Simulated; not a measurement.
The calculation used an electronic-structure code, DFT PBE, scalar-relativistic, plane waves, PAW. Settings: cutoff 420 eV, Γ-centred meshes no coarser than 0.19 Å⁻¹ for metals and 0.3 Å⁻¹ for insulators (2π included), Gaussian smearing.

These are static lattice energies at zero pressure. Only the structures computed here compete, so a lower one can exist. For metals, differences of a few meV/atom aren't resolved. Spin–orbit coupling is left out. No run is spin-polarised.

Problem. Which of these relaxed structures of Sc₂Os is the lowest in energy?
A.

```xyz
3
Lattice="4.6619 0.0000 0.0000 -2.3309 4.0373 0.0000 0.0000 0.0000 2.8234" Properties=species:S:1:pos:R:3 pbc="T T T"
Sc    0.0000    2.6915    0.0000
Sc    2.3309    1.3458    0.0000
Os    0.0000    0.0000    1.4117
```

B.

```xyz
6
Lattice="-2.5954 2.5954 5.1275 2.5954 -2.5954 5.1275 2.5954 2.5954 -5.1275" Properties=species:S:1:pos:R:3 pbc="T T T"
Sc    0.0000    0.0000    2.6094
Sc    2.5954    0.0000    0.0456
Sc    2.5954    0.0000    5.0820
Sc    0.0000    0.0000    7.6457
Os    0.0000    0.0000    0.0000
Os    0.0000    2.5954    2.5638
```

C.

```xyz
6
Lattice="0.0000 3.7843 3.7843 3.7843 0.0000 3.7843 3.7843 3.7843 0.0000" Properties=species:S:1:pos:R:3 pbc="T T T"
Sc    0.9461    0.9461    0.9461
Sc    0.9461    2.8382    2.8382
Sc    2.8382    2.8382    0.9461
Sc    2.8382    0.9461    2.8382
Os    3.7843    3.7843    3.7843
Os    5.6765    5.6765    5.6765
```

Solution. A. The P6/mmm (No. 191) one; the nearest of the others lies 40 meV/atom higher.

Time and hardware: 5 of the runs behind this (PBE cell relaxation; inputs of 2 to 6 atoms) took 25 to 89 s of wall time each (median 66 s), on 1 to 4 threads of Intel Xeon 6975P-C (Granite Rapids), where recorded. Launch command of the longest: `dft run input.yaml --threads 1 --pin off --max-ram 2560MiB --backend cpu --events-out ev --progress --plain --runs-dir out`. Some hosts were shared with other jobs. The program was a development build.
